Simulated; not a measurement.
Input file for the unnamed code:

Unnamed-code input:
```yaml
crystal:
  lattice:
    - [-2.0200721627, 2.0200721627, 4.8699534533]
    - [2.0200721627, -2.0200721627, 4.8699534533]
    - [2.0200721627, 2.0200721627, -4.8699534533]
  atoms:
    - { symbol: Y, position: [0.0, 0.0, 0.0] }
    - { symbol: Ni, position: [0.25, 0.75, 0.5] }
    - { symbol: Ni, position: [0.75, 0.25, 0.5] }
    - { symbol: Ge, position: [0.6294649043, 0.6294649043, 0.0] }
    - { symbol: Ge, position: [0.3705350957, 0.3705350957, 0.0] }
kpoints:
  mp_grid: { grid: [14, 14, 14] }
  band_path:
    path:
      - [[0.0, 0.0, 0.0], [0.0, 0.0, 0.5], [0.25, 0.25, 0.25], [0.0, 0.5, 0.0], [0.0, 0.0, 0.0], [0.5, 0.5, -0.5], [0.2930154188, 0.7069845812, -0.2930154188]]  # Γ-X-P-N-Γ-M-S
      - [[-0.2930154188, 0.2930154188, 0.2930154188], [0.0, 0.0, 0.0]]  # S_0-Γ
      - [[0.0, 0.0, 0.5], [-0.0860308377, 0.0860308377, 0.5]]  # X-R
      - [[0.5, 0.5, -0.0860308377], [0.5, 0.5, -0.5]]  # G-M
    npoints: 12
hamiltonian:
  xc: r2scan
  pseudopotentials: { kind: paw }
scf:
  n_extra_bands: 10
  convergence: { dr2_threshold: 0.0000000001 }
  occupations: { method: gaussian, width: 0.05 }
checkpoint: { write: metal.run }
output:
  forces: true
  stress: true
  eigenvalues: true
  cutoff_correction: 700 eV
  dos:
    e_range: [-15.0, 12.0]
    de: 0.05
    nscf_kmesh: { grid: [22, 22, 22] }
    projected: { site_lists: { cell: [Ge, Ni, Y] } }
```

Output (shortened):

```
Pseudopotentials: kind: paw
Pseudopotential: Y, paw, valence charge 11
Pseudopotential: Ni, paw, valence charge 18
Pseudopotential: Ge, paw, valence charge 14
Functional definition: r2SCAN
Crystal: 5 atoms, lattice volume = 79.491 Å³
Basis set: ecut = 500 eV, 2049 PW (Γ), exchange–correlation on 180×180×180 points (64 copies of the dense FFT grid, shifted against one another)
Bands: 48, of which v1, the nominal top of the filled ones, is band 38 counted from 1 (37 counted from 0)
Symmetry: 16 space group operations
Space group: I4/mmm (ITA 139), of the structure as read, at distance tolerance 4.3e-5 Å
k-points: 244 of 2744
PAW frozen core: Y, regenerated for the run's functional
PAW frozen core: Ni, regenerated for the run's functional
PAW frozen core: Ge, regenerated for the run's functional
Initial wavefunctions: pseudopotential atomic-orbital guess
Eigensolver: davidson
Functional: x = r2scan, c = r2scan; τ floored in thin density (d = 2e-4 eV/Å³)
SCF iter   1: F=—  HF=-24159.654631 eV  |F-HF|=—  |Δ(HF+E_count)|=         —  Δρ=3.35e-2  dr2=8.80e-1  dr2_τ=1.13e-1  ethr=1.77e-3  ⟨swp⟩=5.8  Hψ=39989  notcnv=0  defer=202
all-band conjugate gradients solve this SCF's bands
preconditioner: auto → Kerker (q_TF=auto, 2.702 Å⁻¹)
SCF iter   2: F=—  HF=-24159.814628 eV  |F-HF|=—  |Δ(HF+E_count)|=   1.60e-1  Δρ=3.67e-2  dr2=6.44e-1  dr2_τ=6.84e-3  ethr=1.17e-3  ⟨swp⟩=2.5  Hψ=18729  notcnv=0  defer=736
SCF iter   3: F=—  HF=-24159.732871 eV  |F-HF|=—  |Δ(HF+E_count)|=   8.18e-2  Δρ=6.72e-3  dr2=7.07e-2  dr2_τ=7.91e-5  ethr=8.59e-4  ⟨swp⟩=2.1  Hψ=15500  notcnv=0  defer=736
SCF iter   4: F=—  HF=-24159.721487 eV  |F-HF|=—  |Δ(HF+E_count)|=   1.14e-2  Δρ=4.43e-3  dr2=1.08e-2  dr2_τ=1.70e-4  ethr=9.43e-5  ⟨swp⟩=2.0  Hψ=15452  notcnv=0  defer=732
SCF iter   5: F=—  HF=-24159.721523 eV  |F-HF|=—  |Δ(HF+E_count)|=   3.63e-5  Δρ=2.32e-3  dr2=3.28e-3  dr2_τ=3.73e-5  ethr=1.44e-5  ⟨swp⟩=2.1  Hψ=14905  notcnv=0  defer=732
SCF iter   6: F=—  HF=-24159.721406 eV  |F-HF|=—  |Δ(HF+E_count)|=   1.17e-4  Δρ=1.43e-3  dr2=1.40e-3  dr2_τ=4.46e-6  ethr=4.38e-6  ⟨swp⟩=2.0  Hψ=15221  notcnv=0  defer=732
SCF iter   7: F=—  HF=-24159.721344 eV  |F-HF|=—  |Δ(HF+E_count)|=   6.23e-5  Δρ=3.32e-4  dr2=8.45e-5  dr2_τ=9.61e-7  ethr=1.86e-6  ⟨swp⟩=1.2  Hψ=11041  notcnv=0  defer=732
SCF iter   8: F=—  HF=-24159.721344 eV  |F-HF|=—  |Δ(HF+E_count)|=   3.18e-7  Δρ=4.13e-5  dr2=1.64e-6  dr2_τ=2.43e-8  ethr=1.13e-7  ⟨swp⟩=1.7  Hψ=12216  notcnv=0  defer=732
SCF iter  13: F=-24159.721399 eV  HF=-24159.721399 eV  |F-HF|=1.09e-11  |Δ(HF+E_count)|=  8.37e-11  Δρ=1.24e-7  dr2=2.62e-11  dr2_τ=3.66e-13  ethr=1.00e-12  ⟨swp⟩=9.1  Hψ=48404  notcnv=0
SCF 1 converged in 13 iterations: F = -24159.721399 eV  dr2 = 2.62e-11
NSCF: frozen V_eff on 112 k-points
NSCF: frozen V_eff on 834 k-points
WARN: pass on a band path, mesh or list of k-points …
SCF converged after 13 iterations
Free energy (F): -24159.721399 eV
Harris-Foulkes:  -24159.721399 eV  (|F-HF|=1.09e-11)
Internal energy: -24159.718335 eV  (E = F + TS)
E sigma→0 (E₀):  -24159.719867 eV
Entropy (-TS):   -0.003064 eV (-0.613 meV/atom)
Estimated correction to a cutoff of 700 eV: -0.009108 eV
Fermi energy:    14.232511 eV
--- Per-component energies (eV) ---
  E_band       = -979.376077
  E_kinetic    = 1100.403475
  E_local      = -13918.599493  (includes V_loc(G=0)·N_el)
  E_nonlocal   = 2177.943251
  E_hartree    = 6029.186851
  E_xc         = -467.307785
  E_vxc        = -597.332694  (∫ρ·V_xc dr)
  E_paw        = -10206.695846  (= ΣΔE_a)
  E_vpaw       = -1837.830619  (= ΣTr[D̂ρ^β])
  E_aug_tail   = 0.000490  (compensation charges beyond the density's cutoff)
  E_vtau       = 37.666044  (kinetic-family band-sum trace: ∫τ·v_τ [+ j·A + Jᵃ·Aᵃ] dr)
  E_ewald      = -8871.723656
  E_core_change = -2.925622  (= ΣΔE_core)
  E_smearing   = -0.003064  (= −TS)
  E_closure    =  0.000000  (closes the sum)
  Σ components = -24159.721399   (vs F -24159.721399, Δ=0.00e0)
  [band-id]    e_kinetic+e_local+e_nonlocal+2·e_hartree+e_vxc+e_vpaw+e_augmentation_tail+e_vtau = -979.375844   (vs E_band -979.376077, Δ=2.33e-4)
--- Forces (eV/Å), atoms counted from 1 ---
  atom   1  Y      0.00000000     0.00000000     0.00000000
  atom   2  Ni     0.00000000     0.00000000     0.00000000
  atom   3  Ni     0.00000000     0.00000000     0.00000000
  atom   4  Ge     0.00000000     0.00000000    -0.00000223
  atom   5  Ge     0.00000000     0.00000000     0.00000223
  max |Σ_I F_I| component: 6.94e-17 eV/Å
--- Stress (GPa, compression-positive) ---
       -0.002523       0.000000       0.000000
        0.000000      -0.002523       0.000000
        0.000000       0.000000      -0.002019
  P = ⅓ Tr σ = -0.0024 GPa (-0.024 kbar)
  The stress holds the Pulay correction. Without it, at fixed plane waves, as pw.x and ABINIT print it: P = -0.1077 GPa
  The stress includes an estimate of the error left by incomplete SCF convergence (largest component  0.0000 GPa …
--- Band table (eV; the first three rows and the last of 244) ---
  k-point 0: bands = ["-92.5327", "-92.5292", "-51.4786", "-51.4758", "-51.4758", "-51.4738", "-51.4514", "-51.4514", "-29.9174", "-10.7248", "-10.6558", "-10.6558", "-10.5787", "-10.5777", "-10.5777", "-10.5727", "-10.5628", "-10.5418", "-10.5404", "-9.2531", "-9.2272", "-9.2272", "2.0683", "6.4586", "8.3904", "10.8210", "10.8210", "11.3733", "11.5686", "11.8797", "11.8797", "12.5211", "12.7888", "12.9035", "12.9274", "12.9274", "13.4297", "13.9664", "16.1551", "16.1551", "17.3832", "18.2119", "18.7064", "18.7836", "19.1117", "19.8079", "19.8079", "24.3830"]
  k-point 1: bands = ["-92.5326", "-92.5293", "-51.4785", "-51.4759", "-51.4744", "-51.4739", "-51.4528", "-51.4513", "-29.9168", "-10.7248", "-10.6562", "-10.6554", "-10.5785", "-10.5782", "-10.5775", "-10.5721", "-10.5641", "-10.5424", "-10.5392", "-9.2525", "-9.2335", "-9.2315", "2.1593", "6.4311", "8.4676", "10.6671", "10.8262", "11.4184", "11.5378", "11.6248", "12.0042", "12.5014", "12.7864", "12.8008", "12.8638", "12.9081", "13.5674", "13.8687", "15.4996", "16.4153", "17.7407", "18.3541", "18.5825", "18.9878", "19.4784", "19.8599", "20.3258", "23.3711"]
  k-point 2: bands = ["-92.5324", "-92.5295", "-51.4781", "-51.4762", "-51.4742", "-51.4708", "-51.4565", "-51.4510", "-29.9153", "-10.7250", "-10.6574", "-10.6548", "-10.5792", "-10.5777", "-10.5768", "-10.5704", "-10.5673", "-10.5445", "-10.5358", "-9.2505", "-9.2504", "-9.2437", "2.4182", "6.3648", "8.6538", "10.3232", "10.8441", "10.9975", "11.5059", "11.5308", "12.2305", "12.4790", "12.6660", "12.7523", "12.7579", "12.8502", "13.6825", "13.7056", "14.7364", "17.0421", "17.8796", "18.0088", "18.9420", "19.3254", "20.2453", "20.8359", "20.9607", "21.6617"]
  k-point 243: bands = ["-92.5327", "-92.5292", "-51.4786", "-51.4758", "-51.4758", "-51.4738", "-51.4514", "-51.4514", "-29.9171", "-10.7299", "-10.6637", "-10.6637", "-10.5843", "-10.5683", "-10.5683", "-10.5673", "-10.5528", "-10.5518", "-10.5285", "-9.2787", "-9.2289", "-9.2289", "3.5205", "3.6631", "9.6359", "10.8692", "10.8692", "11.4034", "11.5167", "11.5167", "11.6187", "11.8092", "12.9045", "13.2413", "13.2413", "13.4297", "14.8194", "14.9579", "17.0667", "17.0667", "17.2776", "17.4292", "17.6960", "18.7220", "19.7177", "19.7177", "20.4345", "20.8366"]
  band table: 48 of 48 bands, residual norms ≤ 1.0e-3 eV
```

Cost: very roughly 10 core-minutes on shared cores.

The workflow started from a Materials Project entry (that database holds measured and hypothetical structures alike); the Crystallography Open Database copy checked does not list it. Its standing as an ambient phase is unchecked. The r²SCAN relaxation kept the symmetry of its start; whether a distortion lowers the energy is not shown. The run is not spin-polarised. Scalar-relativistic: spin–orbit coupling is off unless named, which matters more the heavier the elements.

Potentials: the later of the program's two PAW sets.

The unnamed code is a plane-wave DFT program.
